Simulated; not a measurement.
The cell whose phonons are given is a generated cell of Mo: the first start was made by placing the elements on the sites of a structure type, and the end was not matched to a known phase here, so it may be hypothetical. Known forms of Mo include space group No. 229.

Phonons of a relaxed structure of Mo by density-functional perturbation theory (low response-accuracy setting, no LO–TO term) at Γ and zone-boundary points with q components 0 or ½ of the primitive reciprocal vectors. Computed with PBEsol (plane waves to 420 eV, PAW, scalar-relativistic). Γ-centred k-mesh 20×20×20, Fermi–Dirac smearing 0.05 eV. The values are rounded to 5 cm⁻¹; in metals and narrow-gap cells they move by 10 % and more with mesh and smearing.

```yaml
crystal:
  lattice:
    - [1.31104, -2.50001, 0.00000]
    - [1.31104, 2.50001, 0.00000]
    - [0.00000, 0.00000, 2.49105]
  atoms:
    - { symbol: Mo, position: [0.00000, 0.00000, 0.00000] }
```

Space group Cmmm (No. 65).

| q | wavenumbers (cm⁻¹; i marks imaginary) |
|---|---|
| Γ | 0 (×3) |
| S (½, 0, 0) | 175i, 135, 255 |
| Y (½, ½, 0) | 170i, 60, 245 |
| Z (0, 0, ½) | 135i, 130i, 220 |

It is dynamically unstable: imaginary modes at S (½, 0, 0) (175i cm⁻¹), Y (½, ½, 0) (170i cm⁻¹), Z (0, 0, ½) (135i cm⁻¹).

Following the mode at S (½, 0, 0): The pattern moves Mo by 1.00 (largest amplitude of each element, relative to the largest of all) and lowers the symmetry to P2/c (No. 13) in a cell of 2 atoms. On relaxation it does not go back: it reaches I4/mmm (No. 139), 0.55 eV/atom below the parent; volume -4.2 %.

This end is not the stable bcc form of Mo, and may be hypothetical too. Mo is modelled in the tetragonal space group I4/mmm (No. 139), Pearson symbol tI2. Conventional cell: a = b = 2.6107 Å, c = 4.5907 Å, α = β = γ = 90.00°. Mo on 2a is surrounded by 4 Mo at 2.611 Å and 8 Mo at 2.946 Å. (Neighbours: up to the widest gap in distance over summed covalent radii, below 1.35, at either atom.)
(The calculation used a cell of 1 atom; values per cell refer to that cell.)

Following the mode at Y (½, ½, 0): The pattern moves Mo by 1.00 (largest amplitude of each element, relative to the largest of all) and lowers the symmetry to Pmmn (No. 59) in a cell of 2 atoms. On relaxation it does not go back: it reaches I4/mmm (No. 139), 0.55 eV/atom below the parent; volume -4.2 %.

Mo is taken in the tetragonal space group I4/mmm (No. 139), Pearson symbol tI2. Cell: a = 2.6107 Å, b = 2.6107 Å, c = 4.5907 Å, α = 90.00°, β = 90.00°, γ = 90.00°. Mo on 2a is surrounded by 4 Mo at 2.611 Å and 8 Mo at 2.946 Å. (Neighbours: up to the widest gap in distance over summed covalent radii, below 1.35, at either atom.)
(The calculation used a cell of 1 atom; values per cell refer to that cell.)

No spin polarisation in the result.
